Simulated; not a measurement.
According to DFT-PBEsol with PAW potentials, BaInHO₂ in the tetragonal phase (P4/mmm; Ba on 1d, In on 1a, O on 2f, H on 1b) relaxes to a = 4.284 Å, c = 3.881 Å. Ba has 12 nearest neighbours from 2.89 Å (cuboctahedral). Against the elements it lies at -1.59 eV/atom, with no fitted shifts.

It is gapped at this level: 0.71 eV (indirect). The valence maximum lies at X and the conduction minimum at Z. HSE06 on the same cell gives 2.09 eV. Gap from PBEsol with spin–orbit coupling: 0.71 eV. Electrons at the band edge weigh 0.17, 0.21, 0.21 mₑ (principal values).

An equation-of-state fit gives a bulk modulus of 104 GPa. The relaxed-ion elastic constants in GPa are C11 = 216, C12 = 82.5, C13 = 54.4, C33 = 158, C44 = 51.0, C66 = 74.7. The elastic constants imply a Debye temperature near 413 K. Perturbation theory gives ε∞ = 5.29 (xx = yy), 5.90 (zz). Letting the ions move raises it to ε0 = 27.9 (xx = yy), 138 (zz). Born charges are Ba +2.78, In +3.48, O -2.57, H -1.11 e. The phonon dispersion is unstable, down to 74i cm⁻¹. Without the LO–TO term the highest mode at Γ lies at 1479 cm⁻¹.

The start of the workflow was typed in or built on a structure type; neither database checked (COD, Materials Project) lists it. Its standing as an ambient phase is unchecked. Symmetry was held in the PBEsol relaxation. The references are the lowest solids computed at this level, not always the standard phases (solids in place of the gases). Spin–orbit coupling is left out wherever it is not named.

Potentials: the earlier of the program's two PAW sets. The files were generated under PBE; for other functionals the program regenerates the frozen cores, and for LDA and PBEsol the local potential too.
